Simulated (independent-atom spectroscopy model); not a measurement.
Peak areas are calculated for a homogeneous solid (computed cross sections, dipole angular factors, TPP-2M paths, tabulated binding energies of the elements, no chemical shifts). The TPP-2M gap parameter is set to 0, which shortens the paths if the solid is an insulator. Listed are full shells bound by more than 14 eV, with kinetic energy above 150 eV and area above 1 % of the strongest (a doublet is listed only if both partners pass the cuts on binding and kinetic energy, and then whole if its stronger partner passes 1 %); Auger lines and the 2s levels of N, O and F are left out, and shallow levels are bands in real solids. Conditions: photon energy 1486.7 eV, 60° between source and analyser; density 7.052 g/cm³.

Q: Every element of the compound shows at least one peak. Which elements are present, and in what ratio?

```csv
binding energy (eV),relative intensity
20.0,6.0
36.0,2.1
42.2,8.1
74.1,4.2
142.6,67.4
188.0,12.8
271.0,23.8
286.0,10.7
378.6,8.8
574.1,37.4
583.8,19.2
696.0,18.2
1189.6,100.0
1221.9,64.3
```

In this model the signal per atom, relative to the largest, is 1.00 for the peak at 1189.6, 0.374 for the peak at 574.1, 0.0319 for the peak at 188.0.

A: GdCrB₄. Assignments: 20.0 Gd 5p, 36.0 Gd 5s, 42.2 Cr 3p, 74.1 Cr 3s, 142.6 Gd 4d, 188.0 B 1s, 271.0 Gd 4p3/2, 286.0 Gd 4p1/2, 378.6 Gd 4s, 574.1 Cr 2p3/2, 583.8 Cr 2p1/2, 696.0 Cr 2s, 1189.6 Gd 3d5/2, 1221.9 Gd 3d3/2. Intensity over signal per atom gives Gd 100.0/1.00 ≈ 100, Cr 37.4/0.374 ≈ 100, B 12.8/0.0319 ≈ 400, in the ratio 1 : 1 : 4.
